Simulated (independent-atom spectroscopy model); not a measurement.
X-ray reflectivity of Hf / V / In₂O₃ / SiO₂

Calculated: specular X-ray reflectivity by Parratt recursion with Névot-Croce roughness and Henke factors; no beam divergence or background; θ is the grazing angle of incidence, not 2θ. Photon energy 17479.3 eV; layers from the top.

| layer | density (g/cm³) | thickness (nm) | roughness of its top (nm) |
| --- | --- | --- | --- |
| Hf | 11.61 | 2.18 | 0.73 |
| V | 5.46 | 1.92 | 0.41 |
| In₂O₃ | 7.09 | 12.8 | 0.64 |
| SiO₂ | 2.2 | substrate | 0.95 |

(θ (°), log₁₀ R): (0.080, -0.03), (0.110, -0.05), (0.140, -0.09), (0.170, -0.28), (0.200, -1.87), (0.230, -1.12), (0.260, -1.56), (0.290, -2.04), (0.320, -1.70), (0.350, -1.86), (0.380, -2.28), (0.410, -2.29), (0.440, -2.24), (0.470, -2.45), (0.500, -2.77), (0.530, -2.85), (0.560, -2.89), (0.590, -3.10), (0.620, -3.43), (0.650, -3.61), (0.680, -3.70), (0.710, -3.92), (0.740, -4.28), (0.770, -4.57), (0.800, -4.72), (0.830, -4.94), (0.860, -5.28), (0.890, -5.64), (0.920, -5.78), (0.950, -5.76), (0.980, -5.74), (1.010, -5.77), (1.040, -5.80), (1.070, -5.79), (1.100, -5.78), (1.130, -5.81), (1.160, -5.86), (1.190, -5.91), (1.220, -5.96), (1.250, -6.03), (1.280, -6.11), (1.310, -6.19), (1.340, -6.28), (1.370, -6.37), (1.400, -6.47), (1.430, -6.58), (1.460, -6.68), (1.490, -6.79), (1.520, -6.89), (1.550, -7.00), (1.580, -7.11), (1.610, -7.21), (1.640, -7.32), (1.670, -7.43), (1.700, -7.53), (1.730, -7.64), (1.760, -7.74), (1.790, -7.85), (1.820, -7.95), (1.850, -8.06)

The reflectivity stays below one half from 0.2° on. Away from its ends the grid shows 5 minima deeper than 0.02 in log₁₀ R, and log₁₀ R is -8.1 at 1.85°.
